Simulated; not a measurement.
What moves the field gradients of Sr3Sc3N5?

Cell of run 1: a computed structure from the Materials Project (it need not be an observed phase), atoms as given.

Space group P-1 (No. 2); a = 6.2297, b = 7.8145, c = 9.1549 Å, α = 108.25°, β = 105.62°, γ = 98.36°.

```
site  Wyckoff  site symmetry       x       y       z
 Sr1       2i              1  0.7783  0.4332  0.5979
 Sr3       2i              1  0.6757  0.8539  0.8912
 Sr5       2i              1  0.6771  0.6245  0.2025
 Sc7       2i              1  0.8955  0.3076  0.9654
 Sc9       2i              1  0.7177  0.9606  0.5740
Sc11       2i              1  0.1385  0.8680  0.7089
 N13       2i              1  0.9913  0.0908  0.8033
 N15       2i              1  0.8258  0.7105  0.5140
 N17       2i              1  0.7693  0.5136  0.8885
 N19       2i              1  0.3974  0.9206  0.6074
 N21       2i              1  0.2677  0.7563  0.8820
```

One atom of each set is listed.

All runs are DFT with the program (plane waves and PAW, scalar-relativistic unless spin–orbit coupling is named, Γ-centred meshes, Fermi–Dirac smearing where given) in this cell.

Run 1: PBE, atoms as given; 420 eV, 5×4×4 k-points, smearing 0.02 eV.
Run 2: r2SCAN, atoms as given; 500 eV, 5×4×4 k-points, smearing 0.02 eV.
Run 3: LDA, atoms as given; 420 eV, 5×4×4 k-points, smearing 0.02 eV.

```
run  Sr1 V_zz (η)  Sr3 V_zz (η)  Sr5 V_zz (η)  Sc9 V_zz (η)  N13 V_zz (η)
  1  12.71 (0.22)   6.86 (0.52)   8.23 (0.15)  -6.05 (0.22)  -2.74 (0.87)
  2             ?             ?             ?             ?             ?
  3  12.76 (0.22)   6.85 (0.53)   8.24 (0.14)  -6.08 (0.23)  -2.82 (0.87)
```

V_zz in 10²¹ V/m²; 5 of the 11 sets of like atoms are followed.

(1) Estimate the row of run 2.

## Answers

(1) Sr1: 13.04 (0.21); Sr3: 7.05 (0.51); Sr5: 8.55 (0.15); Sc9: -5.92 (0.23); N13: -2.87 (0.84). It lies nearest to run 1, from whose tensors on these sites it differs by 0.36 at most (largest principal value of the difference, on Sr5).

Without spin–orbit coupling (the program notes it for Sr) the gradients can shift by some per cent, and by up to a factor of two, as the program warns. In run 3 the atoms aren't at the calculated equilibrium (largest force 0.32 eV/Å). The cell isn't the equilibrium one in run 3 (calculated pressure -7 GPa), and the entry's cell may itself be off.

Time and hardware: 3 timed runs behind this (inputs of 22 atoms) took 2.2 to 3.9 min of wall time each, on 2 threads of Arm Neoverse V1. Launch command: `dft run input.yaml --threads 2 --pin off --max-ram 5120MiB --backend cpu --events-out ev --progress --plain --runs-dir out`. The hosts were shared, so the times are rough. The program was a development build.
